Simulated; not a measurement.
The relaxed structure here is a generated cell of Co2Si: the first start was made by a random draw of sites in a space group, and the end was not matched to a known phase here, so it may be hypothetical.

The end point of a relaxation of Co$_{2}$Si. The numbers are results of r2SCAN (plane waves to 500 eV, PAW, scalar-relativistic), not measurements.

```cif
data_Co2Si
_chemical_formula_sum 'Co2 Si1'
_space_group_name_H-M_alt 'P 1'
_space_group_IT_number 1
_cell_length_a 3.91182
_cell_length_b 3.91182
_cell_length_c 2.47639
_cell_angle_alpha 90.000
_cell_angle_beta 90.000
_cell_angle_gamma 120.000
loop_
_space_group_symop_operation_xyz
  'x, y, z'
loop_
_atom_site_label
_atom_site_type_symbol
_atom_site_fract_x
_atom_site_fract_y
_atom_site_fract_z
_atom_site_occupancy
Co1 Co 0.33333 0.66667 0.00000 1
Co2 Co 0.66667 0.33333 0.00000 1
Si1 Si 0.00000 0.00000 0.50000 1
```

Find the space group and the Wyckoff positions (tolerance 0.01 Å).

Space group P6/mmm (No. 191); a = b = 3.912 Å, c = 2.476 Å, α = β = 90.00°, γ = 120.00°

| atom | site | symmetry | x | y | z |
|---|---|---|---|---|---|
| Co | 2c | -6m2 | 0.3333 | 0.6667 | 0.0000 |
| Si | 1b | 6/mmm | 0.0000 | 0.0000 | 0.5000 |

Give the shortest distances between elements (the closest pairs, up to four, under 3.6 Å).

Co–Co 2.26 Å; Si–Si 2.48 Å; Co–Si 2.58 Å.

| Property | Value |
|---|---|
| Volume per atom | 10.94 Å³ |
| Band gap | no gap (metallic) |
| Density of states at the Fermi level | about 0.88 states/eV/atom (0.05 eV Fermi–Dirac broadening, 14×14×19 k-mesh) |
| Magnetic moment | net 0.92 μB/atom, ferromagnetic |

Spin state reached: ferromagnetic (net 0.92 μB/atom), from parallel starting moments; other spin orders were not run from this start. r2SCAN tends to overstate moments in metals.

The run could not lose the symmetry of its start, so the end can be a saddle point.
